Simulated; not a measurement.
ScF₃:
```yaml
crystal:
  lattice:
    - [4.06287, 0.00000, 0.00000]
    - [0.00000, 4.06287, 0.00000]
    - [0.00000, 0.00000, 4.06287]
  atoms:
    - { symbol: Sc, position: [0.00000, 0.00000, 0.00000] }
    - { symbol: F, position: [0.00000, 0.00000, 0.50000] }
    - { symbol: F, position: [0.50000, 0.00000, 0.00000] }
    - { symbol: F, position: [0.00000, 0.50000, 0.00000] }
```

Relaxed with PBE. Special points in fractions of this cell's reciprocal vectors: Γ (0.000, 0.000, 0.000); X (0.000, 0.500, 0.000); M (0.500, 0.500, 0.000); R (0.500, 0.500, 0.500).

Task: List the band energies nearest the valence-band maximum at these points for PBE (plane waves, PAW).

Result: In eV from the valence-band maximum; about four levels below and three above (degenerate sets whole), none deeper than 8.9 eV; points with the same levels are listed once.

```tsv
k	below	above
Γ	-0.54 -0.54 -0.54 -0.52 -0.52 -0.52	6.15 6.15 6.15
X	-1.06 -1.06 -0.65 -0.52 -0.52	6.18 6.95 6.95
M	-1.04 -1.04 -0.88 -0.88 0.00	6.98 6.98 7.56
R	-2.10 -2.10 -2.10 0.00 0.00 0.00	7.60 7.60 7.60
```

Space group Pm-3m (ReO3 type). The workflow started from a Materials Project entry (that database holds measured and hypothetical structures alike); the Crystallography Open Database files this formula in space group No. 221, but the cells were not matched. Whether it is the stable phase at ambient conditions was not checked. The cell was relaxed with PBE under the symmetry of its start; its stability against distortions is not shown here. No spin polarisation was allowed.

Potentials: the later of the program's two PAW sets.
